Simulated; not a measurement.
AlN:
```yaml
crystal:
  lattice:
    - [0.00000, 2.18275, 2.18275]
    - [2.18275, 0.00000, 2.18275]
    - [2.18275, 2.18275, 0.00000]
  atoms:
    - { symbol: N, position: [0.75000, 0.75000, 0.75000] }
    - { symbol: Al, position: [0.00000, 0.00000, 0.00000] }
```

Relaxed with HSE06. Special points in fractions of this cell's reciprocal vectors: Γ (0.000, 0.000, 0.000); X (0.500, 0.000, 0.500); U (0.625, 0.250, 0.625); K (0.375, 0.375, 0.750); L (0.500, 0.500, 0.500); W (0.500, 0.250, 0.750).

**Question.** List the band energies nearest the valence-band maximum at these points for DFT-HSE06 with PAW potentials.

**Answer.** In eV from the valence-band maximum; about four levels below and three above (degenerate sets whole), none deeper than 8.9 eV; … stands for higher levels left out; points with the same levels are listed once.

```csv
k,below,above
Γ,0.00 0.00 0.00,5.58 …
X,-5.30 -1.93 -1.93,4.56 10.10 …
U,-4.59 -3.90 -1.49,6.50 11.75 …
L,-6.32 -0.52 -0.52,8.91 11.64 …
W,-4.07 -3.72 -2.85,7.43 13.08 …
```

Space group F-43m (zinc blende). The HSE06 relaxation kept the symmetry of its start. The hybrid was solved on a coarse mesh, the path and, where they were found, the r²SCAN edge points; its band edges are the extreme levels among these.

Potentials: the later of the program's two PAW sets.
